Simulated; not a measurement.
Here is the system:

ZnGaNO:
Space group P3m1 (No. 156); a = b = 3.2427 Å, c = 5.2582 Å, α = β = 90.00°, γ = 120.00°

| atom | site | symmetry | x | y | z |
|---|---|---|---|---|---|
| Ga | 1b | 3m. | 0.3333 | 0.6667 | 0.0220 |
| N | 1b | 3m. | 0.3333 | 0.6667 | 0.3732 |
| Zn | 1c | 3m. | 0.6667 | 0.3333 | 0.4720 |
| O | 1c | 3m. | 0.6667 | 0.3333 | 0.8860 |

This is the PBEsol-relaxed structure.

Question: All from PBEsol (plane waves, PAW), unless another level is named. Predict the highest zone-centre frequency.

Answer: 656 cm⁻¹.

Question: Next, the bulk modulus (Birch–Murnaghan fit)?

Answer: 125 GPa.

The start of the workflow was typed in or built on a structure type; the Crystallography Open Database copy checked does not list it. Its standing as an ambient phase is unchecked. Symmetry was held in the PBEsol relaxation; of distortions, only those at the zone centre were tested. As this level gives no gap, phonon frequencies hold no LO–TO term and depend on the k-mesh and smearing (Fermi–Dirac, 0.1 eV here).

Potentials: the earlier of the program's two PAW sets. The files were generated under PBE; for other functionals the program regenerates the frozen cores, and for LDA and PBEsol the local potential too.
